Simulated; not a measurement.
With the unnamed program at the r²SCAN+D4 level (PAW), BN in the hexagonal phase (P6_3/mmc; B on 2b, N on 2d) relaxes to a = 2.497 Å, c = 6.662 Å. B has 3 nearest neighbours from 1.44 Å (trigonal planar); N has 3 nearest neighbours from 1.44 Å (trigonal planar). Its formation energy from the elements is -1.38 eV/atom, with no fitted shifts.

It is gapped at this level: 4.22 eV (smallest direct gap 4.24 eV). HSE06 on the same cell gives 4.95 eV. Electrons at the band edge weigh 0.50, 0.50, 0.75 mₑ (principal values).

The bulk modulus is 30.8 GPa. The relaxed-ion elastic constants in GPa are C11 = 917, C12 = 202, C13 = -4.0, C33 = 33.2, C44 = 3.4. Perturbation theory gives ε∞ = 4.51 (xx = yy), 2.58 (zz). Letting the ions move raises it to ε0 = 6.26 (xx = yy), 2.95 (zz). Born charges are B +2.05, N -2.05 e. The phonon dispersion is stable (no imaginary branch). Without the LO–TO term the highest mode at Γ lies at 1380 cm⁻¹. Bader charges are B +2.30, N -2.30 e.

The workflow started from a Materials Project entry (that database holds measured and hypothetical structures alike). Its sites differ from those of the usual phase in this space group: another stacking or structure type. Symmetry was held in the r²SCAN+D4 relaxation. The references are the lowest solids computed at this level, not always the standard phases (solids in place of the gases).

Potentials: the earlier of the program's two PAW sets. The files were generated under PBE; for other functionals the program regenerates the frozen cores, and for LDA and PBEsol the local potential too.
